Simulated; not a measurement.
KI:
Space group Fm-3m (No. 225); a = b = c = 7.092 Å, α = β = γ = 90.00°

```tsv
atom	site	symmetry	x	y	z
K	4a	m-3m	0.0000	0.0000	0.0000
I	4b	m-3m	0.5000	0.5000	0.5000
```
(The calculation used a cell of 2 atoms; values per cell refer to that cell.)

This is the r²SCAN-relaxed structure.

Task: All from r²SCAN (plane waves, PAW), unless another level is named. Estimate the Bader charges.

Result: K +0.84, I -0.84 e.

The r²SCAN relaxation kept the symmetry of its start. Spin–orbit coupling is left out wherever it is not named.

Potentials: the later of the program's two PAW sets.
